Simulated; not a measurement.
An input for a plane-wave PAW code:

```yaml
crystal:
  lattice:
    - [3.693679298, 0.0, 0.0]
    - [0.0, 3.693679298, 0.0]
    - [0.0, 0.0, 3.693679298]
  atoms:
    - { symbol: Ac, position: [0.0, 0.0, 0.0] }
    - { symbol: S, position: [0.5, 0.5, 0.5] }
basis:
  ecutwfc: 600
  ecutrho_ratio: 5
kpoints:
  mp_grid: { grid: [10, 10, 10] }
hamiltonian:
  xc: pbesol
scf:
  occupations: { method: gaussian, width: 0.05 }
output:
  forces: true
  stress: true
  eigenvalues: true
```

The start was a prototype's sites filled with these elements, not a measured cell.

Output, machine lines left out:

```
Pseudopotentials: kind: paw
Pseudopotential: Ac, paw, valence charge 21, recommended cutoff 590 eV (normal), Ac.paw
Pseudopotential: S, paw, valence charge 6, recommended cutoff 420 eV (normal), S.paw
Crystal: 2 atoms, lattice volume = 50.394 Å³
Basis set: ecut = 600 eV, 1743 PW (Γ), exchange–correlation on 72×72×72 points (8 copies of the dense FFT grid, shifted against one another)
Bands: 18, of which v1, the nominal top of the filled ones, is band 14 counted from 1 (13 counted from 0)
Symmetry: 48 space group operations
Space group: Pm-3m (ITA 221), of the structure as read, at distance tolerance 3.7e-5 Å
k-points: 56 of 1000
Initial density: superposition of atomic densities (chi_scale 0.1, normalization cell, long waves kept (reshape's long-wave potential 0.00 eV rms))
Initial wavefunctions: pseudopotential atomic-orbital guess
Functional: x = pbesol(κ = 0.804, μ = 0.12346), c = pbesol(β = 0.046)
```

```
SCF iter   1: F=—  HF=-16747.255575 eV  |F-HF|=—  |Δ(HF+E_count)|=         —  Δρ=3.53e-2  dr2=1.26e0
SCF iter   2: F=—  HF=-16746.972433 eV  |F-HF|=—  |Δ(HF+E_count)|=   2.83e-1  Δρ=1.68e-2  dr2=3.01e-1
SCF iter   3: F=—  HF=-16746.874866 eV  |F-HF|=—  |Δ(HF+E_count)|=   9.76e-2  Δρ=3.99e-3  dr2=1.32e-2
SCF iter   4: F=—  HF=-16746.870683 eV  |F-HF|=—  |Δ(HF+E_count)|=   4.18e-3  Δρ=9.51e-4  dr2=4.40e-4
SCF iter   5: F=—  HF=-16746.870623 eV  |F-HF|=—  |Δ(HF+E_count)|=   5.92e-5  Δρ=1.42e-4  dr2=1.27e-5
SCF iter   6: F=—  HF=-16746.870627 eV  |F-HF|=—  |Δ(HF+E_count)|=   3.24e-6  Δρ=2.80e-5  dr2=3.04e-7
SCF iter   7: F=-16746.870627 eV  HF=-16746.870627 eV  |F-HF|=1.82e-11  |Δ(HF+E_count)|=   7.19e-8  Δρ=6.73e-6  dr2=7.28e-9
```

```
SCF 1 converged in 7 iterations: F = -16746.870627 eV  dr2 = 7.28e-9
SCF converged after 7 iterations
Free energy (F): -16746.870627 eV
E sigma→0 (E₀):  -16746.869234 eV
Entropy (-TS):   -0.002785 eV (-1.393 meV/atom)
Fermi energy:    15.028509 eV
--- Per-component energies (eV) ---
  E_band       = -560.607210
  E_kinetic    = 506.043471
  E_local      = -3244.134483  (includes V_loc(G=0)·N_el)
  E_nonlocal   = 662.335840
  E_hartree    = 1135.673216
  E_xc         = -711.600436
  E_vxc        = -313.607939  (∫ρ·V_xc dr)
  E_paw        = -12063.503246  (= ΣΔE_a)
  E_vpaw       = -442.589879  (= ΣTr[D̂ρ^β])
  E_aug_tail   = 0.000638  (compensation charges beyond the density's cutoff)
  E_ewald      = -3031.982600
  E_core_change = 0.299758  (= ΣΔE_core)
  E_smearing   = -0.002785  (= −TS)
--- Forces (eV/Å), atoms counted from 1 ---
  atom   1  Ac     0.00000000     0.00000000     0.00000000
  atom   2  S      0.00000000     0.00000000     0.00000000
--- Stress (GPa, compression-positive) ---
       -2.458580       0.000000       0.000000
        0.000000      -2.458580       0.000000
        0.000000       0.000000      -2.458580
  P = ⅓ Tr σ = -2.4586 GPa (-24.586 kbar)
```

In short (PBEsol): pressure -2.5 GPa, gap on the mesh zero (metallic).

Absolute energies hang on the potentials; compare differences alone.

Scalar-relativistic only: spin–orbit splittings of the heavy atoms' levels are missing. The cell is a metal with an odd number of electrons, and spin polarisation wasn't tried.

A run of the PBEsol single point behind this (2 atoms in its input) took 1.3 s of wall time on 4 threads of Arm Neoverse V2, with a peak memory of 0.47 GiB. Command: `dft run input.yaml --threads 4 --pin off --max-ram 8192MiB --backend cpu --events-out ev --progress --plain --runs-dir out`. The host was shared, and the program was a development build.
